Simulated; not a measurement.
One stationary structure of AlIr. Space group Pm-3m (No. 221), CsCl type. Level of theory: PBEsol (plane waves to 420 eV, PAW, scalar-relativistic).

```xyz
2
Lattice="2.9891 0.0000 0.0000 0.0000 2.9891 0.0000 0.0000 0.0000 2.9891" Properties=species:S:1:pos:R:3 pbc="T T T"
Al     0.0000     0.0000     0.0000
Ir     1.4945     1.4945     1.4945
```

```yaml
volume_per_atom: 13.35 Å³
band_gap: zero (metallic)
Density of states at the Fermi level: about 0.19 states/eV/atom (0.05 eV Fermi–Dirac broadening, 16×16×16 k-mesh)
shortest_distances: Al–Ir 2.59 Å; Al–Al 2.99 Å; Ir–Ir 2.99 Å
k-mesh: 16×16×16
```

Band energies at high-symmetry points (eV from the Fermi level; labels of this space group; no spin-orbit coupling), from −5 eV up to 1.7 eV:

```csv
point,energies
Γ,-1.82 -1.82 -1.82
X,-3.76 -3.76 -1.53 0.24
M,-3.31 -3.31 -3.29 -3.29 -0.27
R,-0.16 -0.16 1.02
```

No spin polarisation in the result.

It was reached from a disturbed copy of a Fm-3m (No. 225) cell (rock salt type), against which it lies -0.97 eV/atom.

The first start was generated by a random draw of sites in a space group. Materials Project lists a structure of AlIr in the same space group, Pm-3m (No. 221); the sites were not compared with it, nor with measured phases.
